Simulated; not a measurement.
## fluorite-structured PaN₂

The computed numbers are results of PBE with spin–orbit coupling (two-component spinors) in a plane-wave PAW code at 420 eV, Γ-centred 10×10×10 mesh, 0.05 eV Gaussian smearing. The datasets are the program's generated set soft_2.

```
Pa N
1.0
     0.00000    2.91487    2.91487
     2.91487    0.00000    2.91487
     2.91487    2.91487    0.00000
Pa N
1 2
Direct
  0.00000 0.00000 0.00000
  0.25000 0.25000 0.25000
  0.75000 0.75000 0.75000
```

This is a trial structure made by placing the elements on a prototype's sites, so it needn't be the stable form.

Starting moments: Pa 1.0 μB on each such atom, all parallel. Spin axis [100] (Cartesian).

The run ends ferromagnetic, with site spin moments N 0.31 μB.

The pressure at this geometry is -29.8 GPa.

Question: Which orbitals carry the states at the Fermi level, and how many states are there?

Answer: Within 0.1 eV of it: N 2p 73 %, Pa 5f 20 % (shares among the projected shells; no valence p shell of Pa is among them). The density of states at the Fermi level is about 3 states/eV per cell, averaged over 0.3 eV.

Density of states (tetrahedra, averaged over 0.5 eV; states/eV per cell of 3 atoms; energy in eV from the Fermi level):

```tsv
E (eV)	DOS
-4.10	0.05
-3.60	0.54
-3.10	2.22
-2.60	3.58
-2.10	3.39
-1.60	2.60
-1.10	3.24
-0.60	4.02
-0.10	3.06
0.40	1.30
0.90	0.00
1.40	0.35
```

Of the 1.60 f electrons on Pa, 0.80 have j = 5/2 and 0.80 have j = 7/2, a share of 50 % in j = 5/2. Without spin–orbit coupling the share would be 6/14 = 43 %, in the jj limit 100 %, so the shell stands 13 % of the way to jj coupling.

Site moments are of spin, integrated over Gaussian weights of 0.5 Å, which gives about a tenth less on f atoms than spheres do. The moments were started parallel, and the real magnetic order may be another.

Run times: of two timed runs behind this (inputs of 3 atoms), the shorter took 23 s of wall time and the longer 2.4 min, on 2 threads (processor not recorded). Of these: PBE single point with spin-orbit coupling, 2.4 min. The program was a development build.
